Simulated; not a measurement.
SiSn (CsCl type), relaxed with PBEsol (plane waves, PAW): a = 3.4439 Å, b = 3.4439 Å, c = 3.4439 Å, α = 90.00°, β = 90.00°, γ = 90.00°.

| Item | Result |
|---|---|
| ΔH_f (eV/atom) | 0.39 |
| B₀ by P(V) fit (GPa) | 72.3 |

### Question
The same phase is relaxed and computed with PBE in the same code. What are the cell and these values now?

### Answer
a = b = c = 3.4962 Å, α = β = γ = 90.00°.

ΔH_f (eV/atom): 0.47
B₀ by P(V) fit (GPa): 62.3

Constructed cells (a structure type filled with these elements, in neither database checked): SiSn, CsCl type. Unstable at this level: SiSn, CsCl type with PBEsol. All cells were relaxed under the symmetry of their starts (and spin orders); stability against distortions was not tested throughout. Scalar-relativistic: spin–orbit coupling is off unless named, which matters more the heavier the elements.

Potentials: the earlier of the program's two PAW sets. The files were generated under PBE; for other functionals the program regenerates the frozen cores, and for LDA and PBEsol the local potential too.

The program is a plane-wave DFT code.

Formation energies count from the lowest solids of the elements computed at the same level, not from gases.
